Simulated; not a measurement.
The following input was run with an electronic-structure code.

```yaml
crystal:
  lattice:
    - [5.9887522367, 0.0, 0.0]
    - [0.0, 5.9887522367, 0.0]
    - [0.0, 0.0, 5.9887522367]
  atoms:
    - { symbol: Sr, position: [-0.0123030637, 0.5222383553, 0.4427710504] }
    - { symbol: Sr, position: [0.5, 0.0, 0.5] }
    - { symbol: Sr, position: [0.5, 0.5, 0.0] }
    - { symbol: Ca, position: [0.0, 0.0, 0.0] }
basis:
  ecutwfc: 420
kpoints:
  mp_grid: { grid: [6, 6, 6] }
hamiltonian:
  xc: pbesol
scf:
  occupations: { method: gaussian, width: 0.1 }
output:
  forces: true
  stress: true
  eigenvalues: true
```

It can be run as
```bash
dft run input.yaml --threads 1 --pin off --backend cpu --events-out ev --progress --plain --runs-dir out  # memory cap (--max-ram) not shown
```

Level of theory: DFT PBEsol, scalar-relativistic, plane waves, PAW.

Part of what the program printed, abridged:

```
Pseudopotentials: kind: paw
Pseudopotential: Sr, paw, valence charge 10, recommended cutoff 420 eV (normal)
Pseudopotential: Ca, paw, valence charge 10, recommended cutoff 420 eV (normal)
Functional definition: PBEsol
Crystal: 4 atoms, lattice volume = 214.788 Å³
Basis set: ecut = 420 eV, 4169 PW (Γ), exchange–correlation on 90×90×90 points (8 copies of the dense FFT grid, shifted against one another)
Bands: 24, of which v1, the nominal top of the filled ones, is band 20 counted from 1 (19 counted from 0)
Symmetry: 1 space group operations
Space group: P1 (ITA 1), of the structure as read, at distance tolerance 6.0e-5 Å
k-points: 112 of 216 (time reversal used)
Initial density: superposition of atomic densities (neutral atoms: chi_scale 0, normalization atom), corrected by the library's trained network
Initial wavefunctions: pseudopotential atomic-orbital guess
Functional: x = pbesol(κ = 0.804, μ = 0.12345679), c = pbesol(β = 0.046)
SCF iter   1: F=—  HF=-12270.158583 eV  |F-HF|=—  |Δ(HF+E_count)|=         —  Δρ=1.62e-3  dr2=1.01e-2  ethr=1.77e-3  ⟨swp⟩=9.8  Hψ=33467  notcnv=0
automatic band count: the SCF goes on with 28 bands, as 24 were too few: the levels above may hold too much charge
SCF iter   2: F=—  HF=-12270.159676 eV  |F-HF|=—  |Δ(HF+E_count)|=   1.09e-3  Δρ=8.50e-4  dr2=3.99e-3  ethr=2.52e-5  ⟨swp⟩=3.1  Hψ=6640  notcnv=0  defer=8
SCF iter   3: F=—  HF=-12270.158853 eV  |F-HF|=—  |Δ(HF+E_count)|=   8.24e-4  Δρ=1.78e-4  dr2=1.20e-4  ethr=9.99e-6  ⟨swp⟩=2.0  Hψ=4020  notcnv=0  defer=8
SCF iter   4: F=—  HF=-12270.158830 eV  |F-HF|=—  |Δ(HF+E_count)|=   2.29e-5  Δρ=6.35e-5  dr2=2.17e-5  ethr=3.01e-7  ⟨swp⟩=2.1  Hψ=4847  notcnv=0  defer=8
SCF iter   5: F=—  HF=-12270.158744 eV  |F-HF|=—  |Δ(HF+E_count)|=   8.53e-5  Δρ=1.91e-5  dr2=2.08e-6  ethr=5.43e-8  ⟨swp⟩=2.0  Hψ=3870  notcnv=0  defer=59
SCF iter   6: F=-12270.158744 eV  HF=-12270.158744 eV  |F-HF|=2.66e-8  |Δ(HF+E_count)|=   2.66e-7  Δρ=4.02e-6  dr2=6.45e-8  ethr=2.50e-10  ⟨swp⟩=11.8  Hψ=20330  notcnv=0
SCF 1 converged in 6 iterations: F = -12270.158744 eV  dr2 = 6.45e-8
SCF converged after 6 iterations
Free energy (F): -12270.158744 eV
Harris-Foulkes:  -12270.158744 eV  (|F-HF|=2.66e-8)
Internal energy: -12270.125145 eV  (E = F + TS)
E sigma→0 (E₀):  -12270.141945 eV
Entropy (-TS):   -0.033599 eV (-8.400 meV/atom)
Fermi energy:    4.692140 eV
--- Per-component energies (eV) ---
  E_band       = -598.139555
  E_kinetic    = 997.906796
  E_local      = -3229.097999  (includes V_loc(G=0)·N_el)
  E_nonlocal   = 677.311983
  E_hartree    = 894.147461
  E_xc         = -641.668808
  E_vxc        = -642.656945  (∫ρ·V_xc dr)
  E_paw        = -8770.346070  (= ΣΔE_a)
  E_vpaw       = -189.897963  (= ΣTr[D̂ρ^β])
  E_aug_tail   = -0.000010  (compensation charges beyond the density's cutoff)
  E_ewald      = -2198.900336
  E_core_change = 0.521837  (= ΣΔE_core)
  E_smearing   = -0.033599  (= −TS)
--- Forces (eV/Å), atoms counted from 1 ---
  atom   1  Sr     0.14729751    -0.21672616     0.54714228
  atom   2  Sr    -0.06015107     0.10639480    -0.05363535
  atom   3  Sr    -0.07202455     0.01658563    -0.28860355
  atom   4  Ca    -0.01512120     0.09374860    -0.20490964
--- Stress (GPa, compression-positive) ---
       -0.882715      -0.014687       0.044870
       -0.014687      -0.920729      -0.052960
        0.044870      -0.052960      -0.888932
  P = ⅓ Tr σ = -0.8975 GPa (-8.975 kbar)
--- Band table (eV; the first three rows and the last of 112) ---
  k-point 0: bands = ["-37.6061", "-31.7909", "-31.7753", "-31.7669", "-18.6589", "-18.6520", "-18.6508", "-13.8674", "-13.8552", "-13.8522", "-13.7671", "-13.7612", "-13.7535", "-13.7146", "-13.7075", "-13.7020", "1.0341", "3.9910", "4.2219", "4.2354", "5.1002", "5.1344", "5.1446", "5.6225", "5.6652", "5.6776", "6.8919", "6.8967"]
  k-point 1: bands = ["-37.6061", "-31.7902", "-31.7757", "-31.7672", "-18.6589", "-18.6520", "-18.6508", "-13.8623", "-13.8498", "-13.8447", "-13.7692", "-13.7619", "-13.7553", "-13.7204", "-13.7146", "-13.7052", "1.1801", "3.8028", "4.2062", "4.3549", "5.1350", "5.1485", "5.2024", "5.6160", "5.6203", "5.7640", "6.7793", "6.9559"]
  k-point 2: bands = ["-37.6061", "-31.7886", "-31.7766", "-31.7678", "-18.6589", "-18.6521", "-18.6508", "-13.8512", "-13.8371", "-13.8236", "-13.7744", "-13.7655", "-13.7610", "-13.7408", "-13.7234", "-13.7113", "1.6027", "3.0722", "4.5047", "4.6833", "5.1738", "5.1827", "5.4272", "5.5170", "5.5272", "6.1177", "6.3671", "7.0539"]
  k-point 111: bands = ["-37.6061", "-31.7854", "-31.7749", "-31.7725", "-18.6593", "-18.6524", "-18.6512", "-13.9144", "-13.8442", "-13.8366", "-13.8338", "-13.7284", "-13.7148", "-13.7112", "-13.7103", "-13.7014", "3.3985", "3.6876", "3.6960", "3.7046", "4.6400", "4.6566", "4.6628", "4.8424", "6.6196", "6.6753", "6.7492", "6.7956"]
```

The run converged.

Run time: the PBEsol single point behind this (4 atoms in its input) needed 79 s of wall time on one thread (processor not recorded). The program was a development build.
